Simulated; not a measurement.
CuCl:
```
CELL_PARAMETERS angstrom
      0.00000     2.67858     2.67858
      2.67858     0.00000     2.67858
      2.67858     2.67858     0.00000
ATOMIC_POSITIONS crystal
  Cu 0.50000 0.50000 0.50000
  Cl 0.25000 0.25000 0.25000
```

This is the r²SCAN-relaxed structure.

Question: All from the unnamed program at the r²SCAN level (PAW), unless another level is named. Estimate the hole effective mass, band 3 of 3 at the edge.

Answer: 0.61 along [100], 0.46 along [110], 0.43 along [111] (mₑ).

Question: What about the band gap?

Answer: 0.97 eV (direct).

Question: Next, the weight of the conduction-edge state by species (Voronoi cells)?

Answer: Cu 62 %, Cl 38 %.

Space group F-43m (zinc blende). Symmetry was held in the r²SCAN relaxation; phonons on a q-mesh show no instability. No spin polarisation was allowed.

Potentials: the later of the program's two PAW sets.
